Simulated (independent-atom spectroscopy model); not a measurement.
Angle-resolved photoemission from 1.1 nm MoS₂ on Si

Calculated: angle-resolved photoelectron peak ratio of a uniform film on a substrate, with effective attenuation lengths from TPP-2M inelastic mean free paths (nominal band gaps) corrected for elastic scattering by the single-scattering albedo, Dirac-Hartree-Slater cross sections, magic-angle geometry in the dipole approximation. Angles are from the surface normal. Film MoS₂ (4.76 g/cm³) on Si (2.33 g/cm³), photon energy 1486.7 eV, peaks Mo 3p3/2 (film) and Si 2s (substrate).

Attenuation lengths: 1.81 nm for the film peak in the film, 2.15 nm for the substrate peak in the film and 2.75 nm in the substrate.

The ratio is R = R∞·[1 − exp(−d/(L_f cos θ))]/exp(−d/(L_s cos θ)), with L_f and L_s the first two lengths and R∞ = 1.481 the ratio of the bulk signals, which holds the third.

```csv
emission angle (°),film/substrate ratio
0,1.12
10,1.15
20,1.22
30,1.35
40,1.58
45,1.76
50,2.01
55,2.36
```
